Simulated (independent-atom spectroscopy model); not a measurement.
## X-ray reflectivity of CaF₂ / VO₂ / GaN / SrTiO₃

Calculated: specular X-ray reflectivity by Parratt recursion with Névot-Croce roughness and Henke factors; no beam divergence or background; θ is the grazing angle of incidence, not 2θ. Photon energy 8047.8 eV; layers from the top.

```
 layer  density (g/cm³)  thickness (nm)  roughness of its top (nm)
  CaF₂             3.16            6.64                       0.56
   VO₂                4            6.65                       0.97
   GaN             6.05             1.6                       0.16
SrTiO₃             5.12       substrate                       0.21
```

(θ (°), log₁₀ R): (0.100, -0.01), (0.150, -0.02), (0.200, -0.04), (0.250, -0.07), (0.300, -0.26), (0.350, -2.42), (0.400, -1.70), (0.450, -1.84), (0.500, -2.26), (0.550, -3.04), (0.600, -3.06), (0.650, -2.63), (0.700, -2.53), (0.750, -2.64), (0.800, -2.97), (0.850, -3.65), (0.900, -4.75), (0.950, -3.67), (1.000, -3.40), (1.050, -3.42), (1.100, -3.69), (1.150, -4.38), (1.200, -5.61), (1.250, -4.21), (1.300, -3.89), (1.350, -3.87), (1.400, -4.06), (1.450, -4.52), (1.500, -5.68), (1.550, -5.03), (1.600, -4.53), (1.650, -4.42), (1.700, -4.53), (1.750, -4.88), (1.800, -5.59), (1.850, -5.69), (1.900, -5.13), (1.950, -4.95), (2.000, -4.98), (2.050, -5.22), (2.100, -5.70), (2.150, -6.29), (2.200, -5.89), (2.250, -5.59), (2.300, -5.53), (2.350, -5.65), (2.400, -5.95), (2.450, -6.45), (2.500, -6.70), (2.550, -6.35), (2.600, -6.14), (2.650, -6.11), (2.700, -6.22), (2.750, -6.45), (2.800, -6.74), (2.850, -6.83), (2.900, -6.63), (2.950, -6.46), (3.000, -6.40), (3.050, -6.44)

The reflectivity stays below one half from 0.35° on. Away from its ends the grid shows 9 minima deeper than 0.02 in log₁₀ R, and log₁₀ R is -6.4 at 3.05°.
